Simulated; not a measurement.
Nb2NS2:
```yaml
crystal:
  lattice:
    - [3.30629, 0.00000, 0.00000]
    - [-1.65314, 2.86333, 0.00000]
    - [0.00000, 0.00000, 37.00000]
  atoms:
    - { symbol: S, position: [0.33333, 0.66667, 0.42584] }
    - { symbol: Nb, position: [0.66667, 0.33333, 0.46919] }
    - { symbol: N, position: [0.00000, 0.00000, 0.50000] }
    - { symbol: Nb, position: [0.33333, 0.66667, 0.53081] }
    - { symbol: S, position: [0.66667, 0.33333, 0.57416] }
```
Free-standing layer in the xy plane with vacuum along z and no interaction between images.

Relaxed with PBE. Special points in fractions of this cell's reciprocal vectors: Γ (0.000, 0.000, 0.000); M (0.500, 0.000, 0.000); K (0.333, 0.333, 0.000).

Problem. List the band energies nearest the Fermi level at these points for PBE in a plane-wave PAW code.

Solution. In eV from the Fermi level; about four levels below and three above (degenerate sets whole), none deeper than 8.9 eV; points with the same levels are listed once.

| k | below | above |
|---|---|---|
| Γ | -1.36 -1.36 -0.79 -0.79 -0.26 | 0.78 1.12 1.12 |
| M | -2.78 -2.59 -2.27 -1.99 | 0.94 1.21 1.47 |
| K | -3.43 -3.43 -0.11 -0.11 | 0.42 2.13 2.13 |

Space group P-3m1 (M2XT2 MXene (fcc sites)-type). The layer was typed in or built on a layer type; whether it exists free-standing was not checked. The PBE relaxation kept the symmetry of its start; whether a distortion lowers the energy is not shown. The workflow began spin-polarised and lost its moments. Spin–orbit coupling is left out wherever it is not named.

Potentials: the later of the program's two PAW sets.
